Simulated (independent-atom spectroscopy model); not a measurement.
# LaH₃: neutron scattering length density

Material: LaH₃, density 5.447 g/cm³ (from a DFT-relaxed cell). Calculated from tabulated bound coherent scattering lengths (real part) and cross sections, with absorption scaled as 1/v; nuclear scattering only.

Wavelength 1.798 Å, hydrogen as the natural mixture.

| Property | Result |
| --- | --- |
| Scattering length density | -0.689 × 10⁻⁶ Å⁻² |
| Critical q | none (negative SLD) |
| Absorption coefficient | 0.230 cm⁻¹ |
| Incoherent coefficient | 5.59 cm⁻¹ |
| N × coherent cross section (no crystal structure) | 0.319 cm⁻¹ |
| 1/e length, absorption and incoherent | 1.72 mm |
| X-ray scattering length density at Cu Kα (rₑNΣf₁, Henke) | 38.2 × 10⁻⁶ Å⁻² |
